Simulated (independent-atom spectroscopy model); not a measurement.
**PbCN₂: calculated X-ray and electron spectroscopy data**

Density 6.519 g/cm³ (from a cell in the Crystallography Open Database); formula mass 247 g/mol; mass fractions Pb 83.8 %, C 4.9 %, N 11.3 %.

**Electron backscattering and penetration.** Monte Carlo simulation with 6000 electron tracks, free-atom Dirac elastic cross sections and the Joy-Luo stopping power; no straggling, secondaries or channelling.

Beam tilt 0° from the normal.

| beam (keV) | backscatter coefficient | mean exit energy / beam energy | depth holding 99 % of tracks (nm) | median deposition depth (nm) | radius holding 90 % of exits (nm) |
| --- | --- | --- | --- | --- | --- |
| 15 | 0.42 | 0.75 | 960 | 280 | 490 |
| 20 | 0.42 | 0.75 | 1500 | 440 | 760 |
| 30 | 0.43 | 0.76 | 2800 | 830 | 1500 |

**Microprobe k-ratios.** Simulated microprobe data: single-scattering Monte Carlo (8000 tracks, Dirac elastic cross sections, Joy-Luo stopping), k-ratios against notional pure-element standards, absorption on the way out, no fluorescence or Coster-Kronig feeding. H to Be give no line. Absorption of lines under 1 keV comes from tables that are poor there, so their k-ratios are uncertain by tens of per cent; lines near an edge of the matrix are ill-defined too.

Beam 25 keV at normal incidence, take-off angle 40°.

```csv
line,mass share (%),k-ratio,k / mass fraction,escaping fraction,mean depth (nm)
Pb Mα,83.8,0.816,0.97,0.64,620
C Kα,4.9,0.0282,0.58,0.08,690
N Kα,11.3,0.0295,0.26,0.06,680
```

Run times: of two timed runs behind this (inputs of 16 atoms), the shorter needed 0.87 s of wall time and the longer 1.5 s, on one thread of Intel Xeon at 2.6 GHz (Ice Lake). The hosts were shared with other jobs, which can slow a run.
